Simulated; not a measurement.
**CsCl-type RaS**

Level of theory: DFT, LDA, scalar-relativistic, no spin polarisation; plane waves to 600 eV with PAW datasets, Γ-centred 6×6×6 mesh, 0.05 eV Gaussian smearing. The datasets are the program's generated set soft_2.

```cif
data_structure
_symmetry_space_group_name_H-M 'P 1'
_symmetry_Int_Tables_number 1
_cell_length_a 3.8331
_cell_length_b 3.8331
_cell_length_c 3.8331
_cell_angle_alpha 90.000
_cell_angle_beta 90.000
_cell_angle_gamma 90.000
_cell_volume 56.32
loop_
_atom_site_label
_atom_site_type_symbol
_atom_site_fract_x
_atom_site_fract_y
_atom_site_fract_z
_atom_site_occupancy
Ra1 Ra 0.00000 0.00000 0.00000 1
S1 S 0.50000 0.50000 0.50000 1
```

This is a trial structure: the heavier alkaline earths' oxides and chalcogenides take the rock-salt structure.

Question: Which orbitals make up the states within about 0.6 eV of the valence edge?

Answer: S 3p 98 % (shares among the projected shells); the gap is 1.55 eV. The projected shells catch only 1 % of the states at the conduction edge, which lie mostly on empty orbitals that aren't projected.

Density of states (tetrahedra, averaged over 0.4 eV; states/eV per cell of 2 atoms; energy in eV from the Fermi level; projections on Löwdin-orthogonalised atomic orbitals, summed over sites):

| E | total | S 3p | Ra 7s | Ra 6p | S 3s |
| --- | --- | --- | --- | --- | --- |
| -3.65 | 0.20 | 0.14 | 0.04 | 0.00 | 0.00 |
| -3.25 | 1.01 | 0.81 | 0.10 | 0.02 | 0.01 |
| -2.85 | 2.61 | 2.13 | 0.22 | 0.09 | 0.02 |
| -2.45 | 2.53 | 2.11 | 0.15 | 0.10 | 0.02 |
| -2.05 | 1.96 | 1.73 | 0.03 | 0.07 | 0.01 |
| -1.65 | 2.48 | 2.24 | 0.02 | 0.08 | 0.01 |
| -1.25 | 3.95 | 3.67 | 0.02 | 0.08 | 0.00 |
| -0.85 | 0.27 | 0.25 | 0.00 | 0.01 | 0.00 |
| -0.45 | 0.00 | 0.00 | 0.00 | 0.00 | 0.00 |
| -0.05 | 0.00 | 0.00 | 0.00 | 0.00 | 0.00 |
| 0.35 | 0.00 | 0.00 | 0.00 | 0.00 | 0.00 |
| 0.75 | 0.02 | 0.00 | 0.00 | 0.00 | 0.00 |
| 1.15 | 0.15 | 0.00 | 0.00 | 0.00 | 0.00 |
| 1.55 | 0.39 | 0.01 | 0.02 | 0.00 | 0.00 |
| 1.95 | 0.82 | 0.02 | 0.12 | 0.00 | 0.00 |
| 2.35 | 1.52 | 0.06 | 0.21 | 0.00 | 0.01 |
| 2.75 | 1.02 | 0.04 | 0.16 | 0.00 | 0.00 |
| 3.15 | 0.91 | 0.02 | 0.17 | 0.00 | 0.01 |
| 3.55 | 1.38 | 0.04 | 0.21 | 0.01 | 0.03 |
| 3.95 | 2.31 | 0.10 | 0.40 | 0.01 | 0.07 |
| 4.35 | 2.41 | 0.11 | 0.33 | 0.01 | 0.06 |
| 4.75 | 2.78 | 0.08 | 0.17 | 0.01 | 0.02 |
| 5.15 | 2.26 | 0.09 | 0.12 | 0.00 | 0.01 |
| 5.55 | 2.36 | 0.09 | 0.11 | 0.01 | 0.01 |
| 5.95 | 2.58 | 0.10 | 0.12 | 0.01 | 0.01 |

Formal charges Ra²⁺, S²⁻ balance and leave closed shells on every ion, so a band insulator is expected, and the gap is 1.55 eV.

Kohn–Sham gaps of semilocal functionals lie under measured ones, often by a third or more. These numbers lack spin–orbit coupling.

Run time: the LDA single point behind this (2 atoms in its input) took 5.2 s of wall time on 4 threads (processor not recorded). Launch command: `dft run input.yaml --threads 4 --pin off --max-ram 4096MiB --backend cpu --events-out ev --progress --plain --runs-dir out`. The program was a development build.
